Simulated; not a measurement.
GdRh:
```
CELL_PARAMETERS angstrom
      3.44761     0.00000     0.00000
      0.00000     3.44761     0.00000
      0.00000     0.00000     3.44761
ATOMIC_POSITIONS crystal
  Gd 0.00000 0.00000 0.00000
  Rh 0.50000 0.50000 0.50000
```
The run started spin-polarised and ended ferromagnetic.

Relaxed with r²SCAN. Special points in fractions of this cell's reciprocal vectors: Γ (0.000, 0.000, 0.000); X (0.000, 0.500, 0.000); M (0.500, 0.500, 0.000); R (0.500, 0.500, 0.500).

Question: List the band energies nearest the Fermi level at these points for the unnamed program at the r²SCAN level (PAW).

Answer: In eV from the Fermi level; about four levels below and three above (degenerate sets whole), none deeper than 8.9 eV; points with the same levels are listed once.

| k | below | above |
|---|---|---|
| Γ ↑ | -4.02 -4.02 -1.75 -1.75 -1.75 | 2.13 2.13 6.02 6.02 6.02 |
| X ↑ | -1.73 -1.73 -1.25 -0.03 | 0.70 2.09 2.09 |
| M ↑ | -3.96 -2.79 -2.79 -0.36 | 0.34 1.95 1.95 |
| R ↑ | -1.52 -1.52 -1.52 -0.31 -0.31 | 5.37 7.05 7.05 |
| Γ ↓ | -4.06 -4.06 -1.91 -1.91 -1.91 | 2.06 2.06 2.06 |
| X ↓ | -2.07 -2.07 -1.91 -1.74 | 0.27 1.14 2.21 |
| M ↓ | -3.72 -2.81 -2.81 -1.05 | 0.08 1.63 1.63 |
| R ↓ | -1.01 -1.01 -0.82 -0.82 -0.82 | 1.53 2.09 2.09 2.09 |

Space group Pm-3m (CsCl type). The first step of the workflow began from a Materials Project structure, measured or hypothetical; the Crystallography Open Database files this formula in space group No. 221, but the cells were not matched. Whether it is the stable phase at ambient conditions was not checked. Symmetry was held in the r²SCAN relaxation; whether a distortion lowers the energy is not shown. Magnetic state: ferromagnetic, chosen from 4 collinear starts compared on coarse meshes (ties went to the first, and starts can fall back to one state), not a proven ground state. Caveat: open 4f shells can settle in a state that is not the lowest. Other orbital occupations within this spin state were not tried. No Hubbard U is applied. Spin–orbit coupling is left out wherever it is not named.

Potentials: the later of the program's two PAW sets.
